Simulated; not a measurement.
One crystal and one scan (scan of one atom of the cell) at two levels, PBE-D3(BJ) (plane waves to 420 eV, PAW, scalar-relativistic) and PBEsol-D3(BJ) (plane waves to 420 eV, PAW, scalar-relativistic), each from its own relaxed cell and on its own mesh.

The crystal is PbI$_{2}$ (CdI2 type); one I atom of a 3-atom cell moves by s along Cartesian z, with its periodic images.

The energy includes the smearing's −TS. PbI2 was relaxed with its symmetry unable to fall. Spin-orbit coupling is left out, though I and Pb are heavy. The PAW data are the program's earlier set. Both scans cover s from -0.320 to 0.320 Å.

```
quantity                                                          run 1  run 2
----------------------------------------------------------------  -----  -----
Lattice constant a (Å)                                            4.559  4.440
Lattice constant c (Å)                                            6.973  6.742
Relaxed volume (Å³/atom)                                          41.84  38.36
Band gap of the relaxed cell, no spin-orbit coupling (eV)          2.19   1.92
Energy at s = 0.320 Å (meV/cell)                                  185.1  212.8
Force along the line at s = -0.320 Å (eV/Å)                       0.926  1.072
Force constant k = d²E/ds² at s = 0 (finite differences) (eV/Å²)   3.40   3.91
```

Task: Which run is which level?

Result: Run 1 is PBE-D3(BJ), run 2 is PBEsol-D3(BJ). PBE-D3(BJ) gives the higher value for: lattice constant a; lattice constant c; relaxed volume; band gap of the relaxed cell, no spin-orbit coupling. PBE-D3(BJ) gives the lower value for: energy at s = 0.320 Å; force along the line at s = -0.320 Å; force constant k = d²E/ds² at s = 0. Both give the same symmetry of the curve: not even: the positive side lies higher at ±0.320 Å. Neither level is exact: the differences show how much the result hangs on the functional.

(A displaced cell: forces are minus the slopes of the energy, force constants its curvatures, and phonons follow from these.)
